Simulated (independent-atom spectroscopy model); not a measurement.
Model calculation of the refractive index n = 1 − δ + i β from Henke atomic scattering factors, independent atoms; the tables cover 30 eV to 30 keV.

The intended calculation: Li₂Mn₂CoO₆, density 4.024 g/cm³, photon energy 6403.8 eV.

Question: The run returned δ = 1.793e-06 and β = 2.907e-08. What was wrong with the input?

Answer: The density was typed ten times too small, and δ and β scale with it. The sound input gives δ = 1.793e-05 and β = 2.907e-07. The typed input was:

```yaml
formula: Li2Mn2CoO6
density: 0.4024   # g/cm3
photon_energy: 6403.8   # eV
```
